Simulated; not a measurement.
NaNbO3 (cubic perovskite)

```
NaNbO3
1.0
    3.94835     0.00000     0.00000
    0.00000     3.94835     0.00000
    0.00000     0.00000     3.94835
Na Nb O
1 1 3
Direct
  0.00000   0.00000   0.00000
  0.50000   0.50000   0.50000
  0.50000   0.50000   0.00000
  0.00000   0.50000   0.50000
  0.50000   0.00000   0.50000
```

E(V) scan at fixed shape, V₀ the volume above. Symmetry pins the atoms to their sites.

Computed with r2SCAN (plane waves to 500 eV, PAW, scalar-relativistic). k mesh 8×8×8 (Γ-centred), Fermi-Dirac smearing 0.05 eV. The energy includes the smearing's −TS. NaNbO3 is run without spin polarisation. NaNbO3 was relaxed with its symmetry unable to fall. This is a high-temperature form of NaNbO3. The zero of ΔE is the relaxed starting cell.

| V (Å³/atom) | ΔE (meV/atom) |
|---|---|
| 11.572 | 30.7 |
| 11.757 | 16.8 |
| 11.941 | 7.3 |
| 12.126 | 1.8 |
| 12.311 | 0.0 |
| 12.495 | 1.7 |
| 12.680 | 6.5 |
| 12.865 | 14.3 |
| 13.049 | 24.8 |

### Question
What is the fitted pressure derivative B₀′?

### Answer
4.4.

### Question
What bulk modulus B₀ follows from a third-order Birch-Murnaghan fit?

### Answer
199 GPa. Check by three points about V = 12.311 Å³/atom, step 0.185: d²E/dV² ≈ (1.8 − 2·0.0 + 1.7) meV / 0.185² = 0.103 eV/Å⁶, and V·d²E/dV² × 160.2 = 202 GPa.

(Under strain, the slope of the energy per volume gives the stress and its curvature an elastic modulus.)
